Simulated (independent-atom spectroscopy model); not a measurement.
# Ion backscattering of DyMoClO₄

Material: DyMoClO₄, density 4.755 g/cm³ (from a DFT-relaxed cell). Calculated for a thin film: kinematic factor at the mean atomic weight, Rutherford cross section in the laboratory frame with L'Ecuyer screening, area = atoms × cross section. Energy loss, isotope splitting and nuclear resonances are left out, resolution is ideal, and atoms about as light as the ion give no peak.

Input settings:

```yaml
task: "rbs"
elements: ["Dy", "Mo", "Cl", "O"]
counts: [1, 1, 1, 4]
density: 4.755   # g/cm^3
ion: "He"
ion_energy: 2.0   # MeV
scattering_angle: 170   # deg
```

Conditions: 2 MeV ⁴He ions, scattering angle 170°.

| energy (keV) | assignment | relative intensity | kinematic factor | cross section (b/sr) |
| --- | --- | --- | --- | --- |
| 725 | O | 5.2 | 0.3625 | 0.0741 |
| 1275 | Cl | 6.5 | 0.6375 | 0.370 |
| 1695 | Mo | 40.6 | 0.8473 | 2.30 |
| 1814 | Dy | 100.0 | 0.9068 | 5.65 |
